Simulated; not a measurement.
Q: Each is relaxed and computed with plane-wave PAW r²SCAN. Which is the only metal?
A. ZnS, wurtzite
B. Li2ZnCl4, spinel
C. NaLiZnS2, P3m1 (Pearson symbol hP5)
D. SmZnSi, P-6m2 (Sm on 1a, Zn on 1d, Si on 1f)

A: D, SmZnSi, P-6m2 (Sm on 1a, Zn on 1d, Si on 1f). SmZnSi: metal; ZnS: gap 2.78 eV (direct); NaLiZnS2: gap 2.47 eV (direct); Li2ZnCl4: gap 4.96 eV (direct). Caveat: open 4f shells can settle in a state that is not the lowest. Spin orders computed, not proven ground states: SmZnSi, P-6m2 (Sm on 1a, Zn on 1d, Si on 1f) ferromagnetic. Standing as an ambient phase not checked: SmZnSi, P-6m2 (Sm on 1a, Zn on 1d, Si on 1f); NaLiZnS2, P3m1 (Pearson symbol hP5); Li2ZnCl4, spinel. Perhaps ordered models of mixed-site phases: SmZnSi, P-6m2 (Sm on 1a, Zn on 1d, Si on 1f). All cells were relaxed under the symmetry of their starts (and spin orders); stability against distortions was not tested throughout. No Hubbard U is applied. Scalar-relativistic: spin–orbit coupling is off unless named, which matters more the heavier the elements.

Potentials: the later of the program's two PAW sets.
